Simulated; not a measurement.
# PaRh2, relaxed from a MoPt2-type start to space group I4/mmm (read at 0.02 Å)

The computed numbers are results of PBEsol, scalar-relativistic (collinear spin) in a plane-wave PAW code at 420 eV, Γ-centred 12×12×12 mesh, 0.05 eV Gaussian smearing; PAW files: the program's generated set soft_2.

```
Pa Rh
1.0
    -1.75491    1.75491    4.27010
     1.75491   -1.75491    4.27010
     1.75491    1.75491   -4.27010
Pa Rh
1 2
Direct
  0.00000 0.00000 0.00000
  0.66230 0.66230 0.00000
  0.33770 0.33770 0.00000
```

The structure was built from a prototype; whether the compound forms in it isn't claimed.

Magnetic state: non-magnetic, site spin moments none.

Task: Which orbitals carry the states at the Fermi level, and how many states are there?

Result: Within 0.1 eV of it: Rh 4d 29 %, Pa 6d 28 %, Pa 5f 26 % (shares among the projected shells; no valence p shell of Rh is among them; no valence p shell of Pa is among them). The density of states at the Fermi level is about 3.4 states/eV per cell, averaged over 0.3 eV.

Density of states (tetrahedra, averaged over 0.3 eV; states/eV per cell of 3 atoms; energy in eV from the Fermi level; projections on Löwdin-orthogonalised atomic orbitals, summed over sites):

```
    E  total  Rh 4d up  Rh 4d down  Pa 5f up  Pa 5f down  Pa 6d up
-6.70    0.0       0.0         0.0       0.0         0.0       0.0
-6.40    0.1       0.0         0.0       0.0         0.0       0.0
-6.10    0.1       0.0         0.0       0.0         0.0       0.0
-5.80    0.2       0.0         0.0       0.0         0.0       0.0
-5.50    0.3       0.0         0.0       0.0         0.0       0.0
-5.20    1.8       0.4         0.4       0.0         0.0       0.3
-4.90    3.9       1.0         1.0       0.0         0.0       0.6
-4.60    4.4       1.4         1.4       0.1         0.1       0.5
-4.30    6.7       2.3         2.3       0.2         0.2       0.5
-4.00    4.7       1.7         1.7       0.1         0.1       0.4
-3.70    5.2       1.9         1.9       0.1         0.1       0.4
-3.40    6.6       2.5         2.5       0.2         0.2       0.4
-3.10    3.5       1.4         1.4       0.1         0.1       0.2
-2.80    3.6       1.3         1.3       0.1         0.1       0.2
-2.50    5.1       1.9         1.9       0.2         0.2       0.2
-2.20    6.0       2.4         2.4       0.2         0.2       0.2
-1.90    6.2       2.5         2.5       0.3         0.3       0.2
-1.60    5.1       2.0         2.0       0.3         0.3       0.1
-1.30    4.6       2.0         2.0       0.2         0.2       0.1
-1.00    2.6       0.9         0.9       0.1         0.1       0.1
-0.70    2.2       0.5         0.5       0.2         0.2       0.2
-0.40    1.6       0.3         0.3       0.1         0.1       0.3
-0.10    2.9       0.5         0.5       0.3         0.3       0.4
 0.20    3.2       0.3         0.3       0.7         0.7       0.4
 0.50    3.5       0.3         0.3       1.1         1.1       0.3
 0.80    6.4       0.3         0.3       2.5         2.5       0.2
 1.10    8.9       0.4         0.4       3.7         3.7       0.3
 1.40   14.3       0.9         0.9       5.8         5.8       0.3
 1.70   10.4       0.8         0.8       3.9         3.9       0.4
 2.00    6.0       0.5         0.5       1.7         1.7       0.7
 2.30    2.6       0.3         0.3       0.3         0.3       0.5
 2.60    0.8       0.1         0.1       0.1         0.1       0.2
 2.90    0.7       0.1         0.1       0.1         0.1       0.2
 3.20    1.3       0.1         0.1       0.1         0.1       0.4
 3.50    1.6       0.1         0.1       0.1         0.1       0.5
 3.80    2.5       0.2         0.2       0.1         0.1       0.7
 4.10    2.9       0.3         0.3       0.1         0.1       0.9
 4.40    2.5       0.2         0.2       0.1         0.1       0.7
 4.70    1.7       0.1         0.1       0.0         0.0       0.5
 5.00    1.7       0.1         0.1       0.0         0.0       0.5
 5.30    1.4       0.1         0.1       0.0         0.0       0.4
 5.60    1.1       0.1         0.1       0.0         0.0       0.3
 5.90    1.1       0.1         0.1       0.0         0.0       0.3
```

With 47 valence electrons in the calculation's cell and no magnetic order, the bands, two electrons each, can't all be full or empty: band theory demands a metal. (Only strong correlation, outside this picture, could make a Mott insulator of it.)

For elements this heavy, spin–orbit coupling would shift levels and gaps; it isn't included here. The run wasn't fully tested for a lower electronic state. The starting moments died out; a magnetic state reached from other starts isn't excluded.

Cost: the run behind this (3 atoms in its input, 2 SCF iterations) took 33 s (wall time) on 4 threads (processor not recorded). The program was a development build.
